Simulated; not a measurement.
## MgS: one structure

```yaml
crystal:
  lattice:
    - [0.00000, 2.61489, 2.61489]
    - [2.61489, 0.00000, 2.61489]
    - [2.61489, 2.61489, 0.00000]
  atoms:
    - { symbol: Mg, position: [0.00000, 0.00000, 0.00000] }
    - { symbol: S, position: [0.50000, 0.50000, 0.50000] }
```

Task: Compute the reciprocal basis b1, b2, b3 (a_i·b_j = 2π δ_ij).

Result: rows in 1/Å:
```
-1.2014   1.2014   1.2014
 1.2014  -1.2014   1.2014
 1.2014   1.2014  -1.2014
```

Zone volume 6.937 Å⁻³.

Task: Reduce the Γ-centred 14×14×14 Monkhorst–Pack mesh by symmetry and time reversal: how many points are left?

Result: 104 of 2744.

Cell and atoms are relaxed ones (PBE, not spin-polarised, no dispersion term). The cell is a decorated prototype, which may or may not be a known phase. By spglib and pymatgen, symprec 0.01 Å.
